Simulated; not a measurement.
Si:
Space group Cmcm (No. 63); a = 3.824 Å, b = 10.696 Å, c = 12.652 Å, α = β = γ = 90.00°

```json
[
 {"atom": "Si", "site": "8f", "symmetry": "m..", "x": "0.0000", "y": "0.2430", "z": "0.5549"},
 {"atom": "Si", "site": "8f", "symmetry": "m..", "x": "0.0000", "y": "0.5713", "z": "0.1572"},
 {"atom": "Si", "site": "8f", "symmetry": "m..", "x": "0.0000", "y": "0.0288", "z": "0.5906"}
]
```
(The calculation used a cell of 12 atoms; values per cell refer to that cell.)

Relaxed with PBEsol.

**Question.** Decompose the optical modes at the zone centre into irreducible representations, and say which are infrared and Raman allowed.

**Answer.** Point group mmm: Γ_opt = 6Ag + 3Au + 3B1g + 5B1u + 3B2g + 5B2u + 6B3g + 2B3u. Infrared: B1u, B2u, B3u. Raman: Ag, B1g, B2g, B3g.

**Question.** Assign frequencies (DFPT, DFT-PBEsol with PAW potentials).

**Answer.** B1u 55, Au 63, Au 82, B3u 84, B2g 110, B1g 117, Ag 152, B2u 156, B3g 160, B2u 164, B1u 183, B3g 244, B1u 290, Ag 365, B3g 387, Ag 397, B2u 408, B1u 416, B3g 422, B2u 427, Ag 440, B2g 443, B1g 444, B3g 455, B3u 470, Ag 471, Au 476, B1g 480, B2g 492, B1u 497, B3g 505, Ag 524, B2u 529 cm⁻¹.

Subscripts of B labels follow the axes of the standard setting.

The first step of the workflow began from a Materials Project structure, measured or hypothetical; the Crystallography Open Database copy checked does not list it. It is not the phase usual at ambient conditions (space group No. 227). The PBEsol relaxation kept the symmetry of its start; whether a distortion lowers the energy is not shown.

Potentials: the earlier of the program's two PAW sets. The files were generated under PBE; for other functionals the program regenerates the frozen cores, and for LDA and PBEsol the local potential too.
